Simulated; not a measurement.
C:
```
C
1.0
    2.30545     4.57409     0.00000
   -2.30545     4.57409     0.00000
   -1.55353     0.00000     3.24490
C
8
Direct
  0.78483   0.82388   0.44850
  0.21517   0.17612   0.55150
  0.82388   0.78483   0.05150
  0.17612   0.21517   0.94850
  0.09337   0.56924   0.87869
  0.90663   0.43076   0.12131
  0.56924   0.09337   0.62131
  0.43076   0.90663   0.37869
```

Relaxed with PBEsol. Special points in fractions of this cell's reciprocal vectors: Γ (0.000, 0.000, 0.000); Y (0.500, 0.500, 0.000); M (0.500, 0.500, 0.500); A (0.000, 0.000, 0.500); L2 (0.000, 0.500, 0.500); V2 (0.000, 0.500, 0.000).

Q: List the band energies nearest the valence-band maximum at these points for PBEsol (plane waves, PAW).

A: In eV from the valence-band maximum; about four levels below and three above (degenerate sets whole), none deeper than 8.9 eV; points with the same levels are listed once.

```
k                     below                above
--  -----------------------  -------------------
Γ    -3.27 -2.58 -1.93 0.00       2.77 3.05 4.43
Y   -2.75 -1.76 -1.74 -0.55       2.18 2.85 3.94
M   -3.53 -3.53 -0.53 -0.53  1.24 1.24 6.25 6.25
A   -3.92 -3.92 -1.08 -1.08  1.67 1.67 6.12 6.12
L2  -3.20 -2.68 -1.63 -0.75       0.83 3.38 4.83
V2  -3.69 -3.54 -1.63 -1.25       2.37 2.46 5.58
```

Space group C2/c. The start of the workflow was typed in or built on a structure type; neither database checked (COD, Materials Project) lists it. It is not the phase usual at ambient conditions (space group No. 194, 227). The cell was relaxed with PBEsol under the symmetry of its start. At this level the phase is mechanically unstable. The volume moved by 100 % from the start of the relaxation.

Potentials: the earlier of the program's two PAW sets. The files were generated under PBE; for other functionals the program regenerates the frozen cores, and for LDA and PBEsol the local potential too.
